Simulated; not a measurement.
C:
```yaml
crystal:
  lattice:
    - [3.55636, 0.00000, 0.00000]
    - [-1.77818, 3.07990, 0.00000]
    - [0.00000, 0.00000, 3.35726]
  atoms:
    - { symbol: C, position: [0.23240, 0.46480, 0.25000] }
    - { symbol: C, position: [0.53520, 0.76760, 0.58333] }
    - { symbol: C, position: [0.23240, 0.76760, 0.91667] }
    - { symbol: C, position: [0.76760, 0.53520, 0.75000] }
    - { symbol: C, position: [0.46480, 0.23240, 0.08333] }
    - { symbol: C, position: [0.76760, 0.23240, 0.41667] }
```

Relaxed with PBEsol. Special points in fractions of this cell's reciprocal vectors: Γ (0.000, 0.000, 0.000); M (0.500, 0.000, 0.000); K (0.333, 0.333, 0.000); A (0.000, 0.000, 0.500); L (0.500, 0.000, 0.500); H (0.333, 0.333, 0.500).

**Question.** List the band energies nearest the valence-band maximum at these points for PBEsol (plane waves, PAW).

**Answer.** In eV from the valence-band maximum; about four levels below and three above (degenerate sets whole), none deeper than 8.9 eV; points with the same levels are listed once.

| k | below | above |
|---|---|---|
| Γ | -4.08 -4.08 -2.52 -1.53 -1.53 | 5.46 5.46 6.31 |
| M | -2.73 -1.96 -1.57 -0.43 | 6.26 6.87 8.62 |
| K | -4.45 -4.45 -2.48 -0.72 -0.72 | 7.31 7.31 9.64 |
| A | -4.12 -4.12 -2.59 -2.59 | 5.64 5.64 7.50 7.50 |
| L | -0.49 -0.49 -0.02 -0.02 | 9.44 9.44 10.18 10.18 |
| H | -1.49 -1.49 -0.79 -0.79 | 9.65 9.65 11.00 11.00 |

Space group P6_122. The start of the workflow was typed in or built on a structure type; neither database checked (COD, Materials Project) lists it. It is not the phase usual at ambient conditions (space group No. 194, 227). Symmetry was held in the PBEsol relaxation; phonons on a q-mesh show no instability.

Potentials: the earlier of the program's two PAW sets. The files were generated under PBE; for other functionals the program regenerates the frozen cores, and for LDA and PBEsol the local potential too.
